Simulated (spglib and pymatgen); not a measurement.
```cif
data_Li6Nb6O18
_chemical_formula_sum 'Li6 Nb6 O18'
_space_group_name_H-M_alt 'R-3c :H'
_space_group_IT_number 167
_space_group_name_Hall '-R 3 2"c'
_cell_length_a 5.26944
_cell_length_b 5.26944
_cell_length_c 13.90310
_cell_angle_alpha 90.000
_cell_angle_beta 90.000
_cell_angle_gamma 120.000
loop_
_atom_site_label
_atom_site_type_symbol
_atom_site_symmetry_multiplicity
_atom_site_Wyckoff_symbol
_atom_site_fract_x
_atom_site_fract_y
_atom_site_fract_z
_atom_site_occupancy
Li1 Li 6 a 0.00000 0.00000 0.25000 1
Nb1 Nb 6 b 0.00000 0.00000 0.00000 1
O1 O 18 e 0.37963 0.37964 0.25000 1
```

### Question
Which lines does a powder of this crystal give with neutron radiation (λ = 1.5401 Å)?

### Answer
Simulated powder pattern, neutron, λ = 1.5401 Å (kinematic, ideal powder, no thermal factors, coherent scattering alone; the 30 strongest lines at most, above 1 %, up to 2θ = 90°):

```tsv
2θ (°)	d (Å)	I/Imax (%)	hkl
23.29	3.815	95	(0 1 -1 2)
32.34	2.765	2.4	(1 0 -1 4)
33.99	2.635	3.0	(1 1 -2 0)
38.82	2.317	6.4	(0006)
39.29	2.290	100	(1 1 -2 3)
41.61	2.168	1.5	(2 0 -2 2)
47.62	1.907	26	(0 2 -2 4)
52.53	1.740	93	(1 1 -2 6)
53.47	1.712	12	(2 1 -3 1)
54.77	1.674	25	(1 2 -3 2)
59.79	1.545	6.5	(2 1 -3 4)
60.83	1.521	43	(3 0 -3 0)
63.39	1.466	9.4	(1 2 -3 5)
67.69	1.383	15	(2 0 -2 8)
70.60	1.333	39	(1 1 -2 9)
70.76	1.330	14	(1 0 -1 10)
72.50	1.302	7.8	(2 1 -3 7)
74.54	1.272	3.6	(3 0 -3 6)+(0 3 -3 6)
74.85	1.267	23	(2 2 -4 3)
75.31	1.260	16	(1 3 -4 1)
76.40	1.245	43	(3 1 -4 2)
77.95	1.224	4.6	(1 2 -3 8)
83.31	1.159	14	(0 0 0 12)
83.90	1.152	14	(3 1 -4 5)
84.51	1.145	33	(2 2 -4 6)
86.31	1.126	18	(0 4 -4 2)
```

The structure is the DFT-relaxed one (GGA, GGA+U or r2SCAN) of Materials Project entry mp-552588. Analysis: spglib and pymatgen, 0.01 Å.
